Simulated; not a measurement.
Data:

AgPt:
```cif
data_AgPt
_chemical_formula_sum 'Ag1 Pt1'
_space_group_name_H-M_alt 'P 1'
_space_group_IT_number 1
_cell_length_a 2.74691
_cell_length_b 2.74691
_cell_length_c 4.16935
_cell_angle_alpha 90.000
_cell_angle_beta 90.000
_cell_angle_gamma 90.000
loop_
_space_group_symop_operation_xyz
  'x, y, z'
loop_
_atom_site_label
_atom_site_type_symbol
_atom_site_fract_x
_atom_site_fract_y
_atom_site_fract_z
_atom_site_occupancy
Ag1 Ag 0.00000 0.00000 0.00000 1
Pt1 Pt 0.50000 0.50000 0.50000 1
```

This is the PBEsol-relaxed structure.

Q: All from PBEsol (plane waves, PAW), unless another level is named. Estimate the Poisson's ratio.

A: 0.38.

Q: Give the highest zone-centre frequency.

A: 188 cm⁻¹.

Space group P4/mmm (L1₀ or tetragonal B2). The start of the workflow was typed in or built on a structure type; neither database checked (COD, Materials Project) lists it. Its standing as an ambient phase is unchecked. The cell was relaxed with PBEsol under the symmetry of its start; its stability against distortions is not shown here. No spin polarisation was allowed. As this level gives no gap, phonon frequencies hold no LO–TO term and depend on the k-mesh and smearing (Fermi–Dirac, 0.1 eV here). Spin–orbit coupling is left out wherever it is not named.

Potentials: the earlier of the program's two PAW sets. The files were generated under PBE; for other functionals the program regenerates the frozen cores, and for LDA and PBEsol the local potential too.
